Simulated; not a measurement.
**La vacancy in LaI2**

Level of theory: PBE, no spin polarisation, scalar-relativistic; plane waves to 420 eV (PAW set soft_2), k-mesh 3×3×3.

The relaxed host crystal (no gap at this level of theory):

```cif
data_structure
_symmetry_space_group_name_H-M 'P 1'
_symmetry_Int_Tables_number 1
_cell_length_a 8.4590
_cell_length_b 8.4590
_cell_length_c 8.4590
_cell_angle_alpha 152.986
_cell_angle_beta 152.986
_cell_angle_gamma 38.575
_cell_volume 124.66
loop_
_atom_site_label
_atom_site_type_symbol
_atom_site_fract_x
_atom_site_fract_y
_atom_site_fract_z
_atom_site_occupancy
La1 La 0.00000 0.00000 0.00000 1
I1 I 0.38108 0.38108 0.00000 1
I2 I 0.61892 0.61892 0.00000 1
```

Supercell of 27 atoms, rows of the matrix [[2,2,3],[-2,1,0],[1,-2,0]] times the cell vectors; La vacancy at (0.000, 0.000, 0.000) in fractions of the cell above. Atoms are relaxed at the host's cell. The cell loses 1 of its 9 La, so this is a heavily defective crystal.

Distances from the empty La site (Å), by shell of the perfect crystal:

```
shell  perfect crystal  relaxed, charge 0
  8 I             3.38               3.47
 4 La             3.95               3.78
```

| charge | gap of the cell on the mesh (eV) |
| --- | --- |
| 0 | 0.00 |


Caveats: small supercell, so energies and levels can be off by tenths of an eV; the atoms kept the symmetry of the start, so a distorted state could lie lower.

Wall-clock times, where recorded: PBE single point (27 atoms), 5.5 s; PBE cell relaxation (2 runs, 3 atoms), 5.6 to 10 s each; PBE relaxation (26 atoms), 23 s. They ran on 8 threads of AMD EPYC 9R45 (Zen 5). Each time covers all that its run computed. The machines were shared, so the times are rough. The program was a development build.
